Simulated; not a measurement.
## Field gradients at the nuclei in LiClO₄

The cell is a structure deposited in the COD whose atoms were relaxed with PBE, the cell held.

Space group Pnma (No. 62); a = 8.6567, b = 6.9129, c = 4.8323 Å.

| site | Wyckoff | site symmetry | x | y | z |
| --- | --- | --- | --- | --- | --- |
| Li | 4b | -1 | 0.0000 | 0.5000 | 0.5000 |
| Cl | 4c | .m. | 0.8175 | 0.7500 | 0.0362 |
| O9 | 8d | 1 | 0.8722 | 0.5759 | 0.1736 |
| O17 | 4c | .m. | 0.8702 | 0.7500 | 0.7493 |
| O21 | 4c | .m. | 0.6474 | 0.7500 | 0.0458 |

One atom of each set is listed.

Computed with an electronic-structure code: DFT, r2SCAN, plane waves and PAW, scalar-relativistic, 500 eV cutoff, Γ-centred 3×3×4 k-points, Fermi–Dirac smearing 0.02 eV.

V_zz is the principal component of the electric field gradient with the largest magnitude, η = (V_xx − V_yy)/V_zz and C_Q = eQV_zz/h.

Li-7: I = 3/2, Q = -40.10 mb; ³⁷Cl: I = 3/2, Q = -63.93 mb; ¹⁷O: I = 5/2, Q = -25.58 mb. Nuclear quadrupole moments: year-2017 set (Pyykkö).

(1) Give the quadrupolar parameters of the distinct sites.

## Answers

(1) 

| site | atoms | first shell | V_zz (10²¹ V/m²) | η | C_Q (MHz) |
| --- | --- | --- | --- | --- | --- |
| Li | 4 | 6 O at 2.00–2.39 Å | 0.099 | 0.68 | -0.096 |
| Cl | 4 | 4 O at 1.45–1.47 Å | -0.89 | 0.79 | 1.38 |
| O9 | 8 | 1 Cl at 1.45 Å, 1 Li at 2.00 Å, angle 139° | 20.3 | 0.06 | -12.6 |
| O17 | 4 | 1 Cl at 1.46 Å; also 2 Li at 2.39 Å | 20.6 | 0.04 | -12.7 |
| O21 | 4 | 1 Cl at 1.47 Å, 2 Li at 2.16 Å | 20.9 | 0.07 | -12.9 |

At O9 V_zz points along the shorter of its two bonds, to Cl (within 1°). At O17 V_zz points along its bond to Cl (within 1°). At O21 V_zz points along its shortest bond, to Cl (within 1°).

The largest force is 0.7 eV/Å, so the atoms aren't at the calculated equilibrium and relaxing them would move these values. With these PAW files V_zz is typically within 2 to 3 % of all-electron values, but misses above 10 % occur on Li.

Hardware: 1 thread of Intel Xeon 6975P-C (Granite Rapids) (x86_64; 16 cores open to the job, memory cap 2.5 GiB, no GPU), a shared host with a load of 0.3 a core. Wall time 30 s, CPU time 30 s, peak memory 1.2 GiB.
